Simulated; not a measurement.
The relaxed structure here is a generated cell of AlNi3: the first start was made by a random draw of sites in a space group, and the end was not matched to a known phase here, so it may be hypothetical. Known forms of AlNi3 include space group No. 221.

A relaxed structure of AlNi3. Space group Pmmm (No. 47). All values below come from PBEsol (plane waves to 420 eV, PAW, scalar-relativistic).

Space group Pmmm (No. 47); a = 2.4485 Å, b = 3.9097 Å, c = 6.7476 Å, α = 90.00°, β = 90.00°, γ = 90.00°

| atom | site | symmetry | x | y | z |
|---|---|---|---|---|---|
| Al | 1e | mmm | 0.0000 | 0.5000 | 0.0000 |
| Ni | 2r | mm2 | 0.0000 | 0.5000 | 0.3336 |
| Ni | 1b | mmm | 0.5000 | 0.0000 | 0.0000 |

### Question
Estimate the magnetic moment that PBEsol returns for this input.

### Answer
Net 0.31 μB/atom, ferromagnetic.

Spin state reached: ferromagnetic (net 0.31 μB/atom), from parallel starting moments; other spin orders were not run from this start.

The run could not lose the symmetry of its start: the end is stationary, and may be a saddle point rather than a minimum.
